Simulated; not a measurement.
A generated cell, in the space group of a known form (sites not compared), of KMgH₃: Pm-3m (No. 221), cP5, cubic perovskite type; a = b = c = 3.9918 Å, α = β = γ = 90.00°; K 1b (0.500, 0.500, 0.500); Mg 1a (0.000, 0.000, 0.000); H 3d (0.000, 0.000, 0.500). These are r2SCAN (plane waves to 500 eV, PAW, scalar-relativistic) values and carry that method's errors. Element references, the lowest calculated here: K (C2/m, a slight distortion of the ambient body-centred cubic form), Mg (P6₃/mmc), H (Pa-3, a generated molecular cell); gases are represented by their molecular solids.

**Question.** Predict the formation energy of this Pm-3m form of KMgH3 from the elements from r2SCAN.

**Answer.** -0.36 eV/atom.

A lower structure of this composition may exist.

Static energies, no anion corrections, no zero-point energy. Values are rounded to 0.01 eV/atom. Not shown to be the ambient phase of their composition (a lower form may be missing, and a cell relaxed within its start's symmetry can be a saddle point): KMgH3 (Pm-3m). The compounds carry no spin polarisation.
